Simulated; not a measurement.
## A plane-wave run on InAg2

input.yaml

```yaml
crystal:
  lattice:
    - [2.279568, 3.948325, 0.0]
    - [-2.279568, 3.948325, 0.0]
    - [0.0, 0.0, 5.555515]
  atoms:
    - { symbol: Ag, position: [0.3333, 0.3334, 0.25] }
    - { symbol: Ag, position: [0.6666, 0.6667, 0.75] }
    - { symbol: Ag, position: [0.0, 0.0, 0.0] }
    - { symbol: Ag, position: [0.0, 0.0, 0.5] }
    - { symbol: In, position: [0.3333, 0.3334, 0.75] }
    - { symbol: In, position: [0.6666, 0.6667, 0.25] }
  symmetry: { tolerance: 0.0003 }
kpoints:
  mp_grid: { grid: [9, 9, 6], shift: [0, 0, 0] }
  band_path:
    path:
      - [0.0, 0.0, 0.0]
      - [0.49999996, -1.6e-07, 0.0]
      - [0.6666665, 0.33333309, 0.0]
      - [0.0, 0.0, 0.0]
      - [0.0, 0.0, 0.5]
      - [0.49999996, -1.6e-07, 0.5]
      - [0.6666665, 0.33333309, 0.5]
      - [0.0, 0.0, 0.5]
      - [0.49999996, -1.6e-07, 0.5]
      - [0.49999996, -1.6e-07, 0.0]
      - [0.6666665, 0.33333309, 0.5]
    npoints: 6
magnetization:
  spin_polarized: false
scf:
  occupations: { method: fermi_dirac }
  lower_state_search: "off"
  max_iter: 200
hamiltonian:
  pseudopotentials: { kind: paw }
  xc: pbe
basis:
  ecutwfc: 420
  fft_grid_basis: typed
output:
  forces: true
  stress: true
  eigenvalues: true
  bader: true
  populations: true
  elf: true
  write_potential: true
  volumetric_format: npy
  dos:
    e_range: [-12, 8]
    de: 0.05
    projected: { site_lists: { Ag: [Ag], In: [In] } }
checkpoint:
  read: saved_state
```

The run starts from an earlier solution of this cell. 

Output (shortened):

```
Warning: the atoms were moved onto the symmetric positions of the space group found under crystal.symmetry.tolerance 3.0e-4 (fractional; no operation is sought that the atoms, as they stand in a round, miss by more than twice it, and no atom is moved by as much as it), and the run uses the moved positions.
Pseudopotentials: kind: paw
Pseudopotential: Ag, paw, valence charge 19, recommended cutoff 420 eV (normal), Ag.paw
Pseudopotential: In, paw, valence charge 13, recommended cutoff 420 eV (normal), In.paw
Functional definition: PBE
  exchange = pbe_x(kappa = kappa, mu = beta*pi^2/3)
  correlation = pbe_c(beta = beta)
Crystal: 6 atoms, lattice volume = 100.005 Å³
Basis set: ecut = 420 eV, 1921 PW (Γ), exchange–correlation on 64×64×80 points (8 copies of the dense FFT grid, shifted against one another)
Bands: 62, of which v1, the nominal top of the filled ones, is band 51 counted from 1 (50 counted from 0)
Symmetry: 24 space group operations
Space group: P63/mmc (ITA 194), of the structure as read, at distance tolerance 1.4e-3 Å
k-points: 48 of 486
Initial density: read from a saved state, or passed on in memory by an earlier SCF of this step, an earlier step, the calling program or the single point that the run made first
Functional: x = pbe(κ = 0.804, μ = 0.2195), c = pbe(β = 0.0667)
Free energy (F): -41556.9954 eV
Harris-Foulkes:  -41556.9954 eV  (|F-HF|=5.26e-8)
Internal energy: -41556.9579 eV  (E = F + TS)
E sigma→0 (E₀):  -41556.9767 eV
Entropy (-TS):   -0.0375 eV (-6.248 meV/atom)
Fermi energy:    18.6121 eV
--- Per-component energies (eV) ---
  E_band       = -785.6808
  E_kinetic    = 2608.4924
  E_local      = -10571.0683  (includes V_loc(G=0)·N_el)
  E_nonlocal   = 1050.8082
  E_hartree    = 4762.1314
  E_xc         = -1178.1266
  E_vxc        = -1149.4884  (∫ρ·V_xc dr)
  E_paw        = -23915.6812  (= ΣΔE_a)
  E_vpaw       = -2248.6875  (= ΣTr[D̂ρ^β])
  E_aug_tail   = 0.0013  (compensation charges beyond the density's cutoff)
  E_ewald      = -14313.5152
  E_smearing   = -0.0375  (= −TS)
--- Stress (GPa, compression-positive) ---
       20.9411       0.0000       0.0000
        0.0000      20.9411       0.0000
        0.0000       0.0000      19.1518
  P = ⅓ Tr σ = 20.3447 GPa (203.447 kbar)
--- Bader charges: 6 sites ---
  site symbol  charge [e]  shift [e]
     0     Ag     -0.3361     0.0008
     1     Ag     -0.3361     0.0008
     2     Ag     -0.1587     0.0000
     3     Ag     -0.1587     0.0000
     4     In      0.4949     0.0008
     5     In      0.4949     0.0008
```

Absolute energies hang on the potentials; compare differences alone.

Origin: a known structure type with other elements, at an estimated volume, so it need not be a known compound. Caveats: atoms or cell far from equilibrium.

Time and hardware: the run behind this (6 atoms in its input) took 37 s of wall time on one thread (processor not recorded). The program was a development build.
